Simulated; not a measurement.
# Calculated with an electronic-structure code: KCrO₃, settings compared

Input:

```yaml
crystal:
  lattice:
    - [3.74673207, 0.0, 0.0]
    - [0.0, 3.74673207, 0.0]
    - [0.0, 0.0, 3.74673207]
  atoms:
    - { symbol: Cr, position: [0.0, 0.0, 0.0], spin: 1.0 }
    - { symbol: O, position: [0.5, 0.0, 0.0] }
    - { symbol: O, position: [0.0, 0.5, 0.0] }
    - { symbol: O, position: [0.0, 0.0, 0.5] }
    - { symbol: K, position: [0.5, 0.5, 0.5] }
kpoints:
  mp_grid: { grid: [5, 5, 5], shift: [0, 0, 0] }
magnetization:
  spin_polarized: true
scf:
  occupations: { method: fermi_dirac }
hamiltonian:
  pseudopotentials: { kind: paw }
  xc: r2scan
basis:
  ecutwfc: 500
output:
  forces: true
  stress: true
  eigenvalues: true
relax:
  max_steps: 40
  cell: {}
```

Run with:

```bash
dft run input.yaml --threads 1 --pin off --max-ram 2560MiB --backend cpu --events-out ev --progress --plain --runs-dir out
```

Origin of the cell: a known structure type with other elements, at an estimated volume, so it need not be a known compound.

The smearing width isn't typed, so it takes its default of 0.1 eV.

Output of this run (shortened):

```
Pseudopotentials: kind: paw
Pseudopotential: Cr, paw, valence charge 14, recommended cutoff 500 eV (meta_gga), Cr.paw
Pseudopotential: O, paw, valence charge 6, recommended cutoff 500 eV (meta_gga), O.paw
Pseudopotential: K, paw, valence charge 9, recommended cutoff 500 eV (meta_gga), K.paw
Functional definition: r2SCAN
  exchange = r2scan_x(k0 = k0, k1 = k1, a1 = a1)
  correlation = r2scan_c
Crystal: 5 atoms, lattice volume = 52.597 Å³
Basis set: ecut = 500 eV, 1357 PW (Γ), exchange–correlation on 120×120×120 points (64 copies of the dense FFT grid, shifted against one another)
Bands: 26, of which v1, the nominal top of the filled ones, is band 21 counted from 1 (20 counted from 0)
Symmetry: 48 space group operations
[… 13 lines left out …]
Initial density: superposition of atomic densities (chi_scale 0.1, normalization cell, long waves kept (reshape's long-wave potential 0.00 eV rms))
Starting moments: Σ|m| = 1 μB on 1 of 5 sites
Functional: x = r2scan, c = r2scan; τ floored in thin density (d = 2e-4 eV/Å³)
SCF iter   1: F=—  HF=-6633.649657 eV  Δρ=5.73e-2  dr2=8.34e0  dr2_τ=1.20e-1  dr2_m=2.06e-2  M=0.765 μB ∫|m|=0.883 μB
SCF iter   2: F=—  HF=-6632.775468 eV  Δρ=3.07e-2  dr2=2.26e0  dr2_τ=1.25e-2  dr2_m=6.30e-3  M=0.772 μB ∫|m|=0.927 μB  κ⁻¹=1.0e0(r=1)
SCF iter   3: F=—  HF=-6632.265329 eV  Δρ=1.45e-2  dr2=3.72e-1  dr2_τ=7.45e-3  dr2_m=5.88e-4  M=0.776 μB ∫|m|=0.988 μB  κ⁻¹=3.4e-2(r=2)
SCF iter   4: F=—  HF=-6632.163187 eV  Δρ=6.41e-3  dr2=1.05e-1  dr2_τ=1.51e-3  dr2_m=3.69e-5  M=0.783 μB ∫|m|=1.019 μB  κ⁻¹=1.2e-2(r=3)
SCF iter   5: F=—  HF=-6632.144103 eV  Δρ=5.70e-3  dr2=1.95e-2  dr2_τ=6.37e-4  dr2_m=4.06e-3  M=0.817 μB ∫|m|=1.134 μB
[… 6 lines left out …]
SCF iter  12: F=—  HF=-6632.155353 eV  Δρ=1.50e-4  dr2=1.04e-5  dr2_τ=2.37e-7  dr2_m=4.23e-6  M=0.908 μB ∫|m|=1.377 μB  κ⁻¹=1.0e-6(r=7)
SCF iter  13: F=—  HF=-6632.155368 eV  Δρ=2.62e-5  dr2=7.01e-7  dr2_τ=1.16e-8  dr2_m=9.38e-8  M=0.914 μB ∫|m|=1.391 μB  κ⁻¹=8.9e-7(r=8)
SCF iter  14: F=—  HF=-6632.155374 eV  Δρ=2.17e-5  dr2=6.50e-7  dr2_τ=1.16e-8  dr2_m=9.62e-9  M=0.916 μB ∫|m|=1.394 μB  κ⁻¹=1.0e-6(r=8)
SCF iter  15: F=—  HF=-6632.155378 eV  Δρ=1.33e-5  dr2=2.47e-7  dr2_τ=2.91e-9  dr2_m=3.54e-9  M=0.916 μB ∫|m|=1.394 μB  κ⁻¹=1.3e-5(r=8)
SCF iter  16: F=-6632.155378 eV  HF=-6632.155378 eV  Δρ=5.01e-6  dr2=3.59e-8  dr2_τ=9.32e-10  dr2_m=1.67e-10  M=0.916 μB ∫|m|=1.395 μB
relax step   1: F+E_penalty+E_count = -6632.155378 eV  Δ(F+E_penalty+E_count) = +0.000e0 eV  max|allowed force component| = 0.0 eV/Å  Δτ_max = 0.0000 Å  P = +0.647 GPa  Ω = 52.597 Å³  (16 SCF […]
relax step   2: F+E_penalty+E_count = -6632.155648 eV  Δ(F+E_penalty+E_count) = -2.702e-4 eV  max|allowed force component| = 0.0 eV/Å  Δτ_max = 0.0000 Å  P = +0.309 GPa  Ω = 52.713 Å³  energy […]
relax step   3: F+E_penalty+E_count = -6632.155675 eV  Δ(F+E_penalty+E_count) = -2.622e-5 eV  max|allowed force component| = 0.0 eV/Å  Δτ_max = 0.0000 Å  P = -0.014 GPa  Ω = 52.820 Å³  energy […]
relax step   4: F+E_penalty+E_count = -6632.155820 eV  Δ(F+E_penalty+E_count) = -1.452e-4 eV  max|allowed force component| = 0.0 eV/Å  Δτ_max = 0.0000 Å  P = -0.016 GPa  Ω = 52.820 Å³  stress off target by 1.63e-2 GPa […]
SCF 4 converged in 11 iterations: F = -6632.155820 eV  dr2 = 3.03e-11
basis re-selected at this cell: Δ(F+E_penalty+E_count) = -1.452e-4 eV, ΔP = -0.003 GPa vs the last step (what re-selecting the basis moved, of the pressure what is left beyond the Pulay corre […]
SCF converged after 11 iterations
Stability not checked: this state was not tested for a lower state beside it, because the mixer in use, unlike msr1, does not test its closes by its own steps (another_mixer; see scf.mixing.algorithm and scf.lower_state_search)
Magnetization: 0.9380 μB (20.9690 up, 20.0310 down)
Absolute magnetization: 1.4509 μB (∫|ρ↑−ρ↓|, with the PAW one-centre terms)
Spin contamination: 0.0951 ħ² per cell (⟨S²⟩ above its minimum at these occupations)
Per-site moments (μB) at R_I (Å): [(0.988692, 0.773856), (-0.071304, 0.773856), (-0.071304, 0.773856), (-0.071304, 0.773856), (-0.005887, 1.094398)]
Free energy (F): -6632.155820 eV
Harris-Foulkes:  -6632.155820 eV  (|F-HF|=2.82e-11)
Internal energy: -6632.108476 eV  (E = F + TS)
E sigma→0 (E₀):  -6632.132148 eV
Entropy (-TS):   -0.047344 eV (-9.469 meV/atom)
Fermi energy:    9.079789 eV
--- Per-component energies (eV) ---
  E_band       = -352.753860
  E_kinetic    = 1123.639948
  E_local      = -3020.694888  (includes V_loc(G=0)·N_el)
  E_nonlocal   = 228.044412
  E_hartree    = 1174.211781
  E_xc         = -492.492109
  E_vxc        = -703.734103  (∫ρ·V_xc dr)
  E_paw        = -2463.927476  (= ΣΔE_a)
  E_vpaw       = -371.928355  (= ΣTr[D̂ρ^β])
  E_aug_tail   = 0.002973  (compensation charges beyond the density's cutoff)
  E_vtau       = 43.492381  (kinetic-family band-sum trace: ∫τ·v_τ [+ j·A + Jᵃ·Aᵃ] dr)
  E_ewald      = -3180.328781
  E_core_change = -0.564335  (= ΣΔE_core)
  E_smearing   = -0.047344  (= −TS)
  Σ components = -6632.155820   (vs F -6632.155820, Δ=0.00e0)
--- Forces (eV/Å), atoms counted from 1 ---
  atom   1  Cr     0.000000     0.000000    -0.000000
  atom   2  O      0.000000    -0.000000     0.000000
  atom   3  O     -0.000000    -0.000000    -0.000000
  atom   4  O      0.000000     0.000000     0.000000
  atom   5  K     -0.000000    -0.000000     0.000000
  max |Σ_I F_I| component: 0.0 eV/Å
--- Stress (GPa, compression-positive) ---
       -0.016258      -0.000000       0.000000
       -0.000000      -0.016258       0.000000
        0.000000       0.000000      -0.016258
  P = ⅓ Tr σ = -0.0163 GPa (-0.163 kbar)
--- Relaxed structure (3 steps of the walk, 3 accepted, 1 SCFs on fresh bases) ---
  F+E_penalty+E_count = -6632.155820 eV   max|allowed force component| = 0.0 eV/Å   (the final SCF, on the basis selected at the relaxed cell)
  cell:  # Å, volume = 52.8201 Å³
    - [3.752030, 0.0, 0.0]
    - [0.0, 3.752030, 0.0]
    - [0.0, 0.0, 3.752030]
  atoms:
    - { symbol: Cr, position: [0.0, 0.0, 0.0] }
    - { symbol: O, position: [0.500000, 0.0, 0.0] }
    - { symbol: O, position: [0.0, 0.500000, 0.0] }
    - { symbol: O, position: [0.0, 0.0, 0.500000] }
    - { symbol: K, position: [0.500000, 0.500000, 0.500000] }
```

The same input was run again with these changes:

1. `crystal.symmetry` default → { detect: false }
2. `hamiltonian.xc` r2scan → rpbe; `basis.ecutwfc` 500 → "58.8 Ry"
3. `scf.convergence.dr2_threshold` default → 0.0001; `hamiltonian.xc` r2scan → pbe
4. `kpoints.mp_grid.shift` [0, 0, 0] → [0.5, 0.5, 0.5]

| run | end | SCF iterations | volume (Å³/atom) | max force component (eV/Å) | moment (μB) | ΔE(σ→0) (meV/atom) |
| --- | --- | --- | --- | --- | --- | --- |
| base | converged | 51 | 10.56 | 0.000 | 0.94 | 0 |
| 1 | cut by time | 114 | – | – | – | – |
| 2 | converged | 46 | 11.17 | 0.000 | 0.74 | – |
| 3 | converged | 30 | 10.81 | 0.000 | 0.71 | – |
| 4 | converged | 54 | 10.60 | 0.000 | 1.00 | 5.23 |

Energies are compared only where functional, datasets, charge and starting cell are the same.

Not properties of the system: run 3 (too coarse or loose: `scf.convergence.dr2_threshold` = 0.0001).

Caveats of the base run: one start, so the magnetic state may not be the lowest; the k mesh is coarse if the cell is a metal; the relaxation held the start's symmetry, so the end may be a saddle point.

Run 3: the SCF threshold is loose for forces; the printed levels are not confirmed.

The base run ran for 31 s on 1 thread of Arm Neoverse V1, on a shared host, peak memory 0.46 GiB, from the program's own first density.
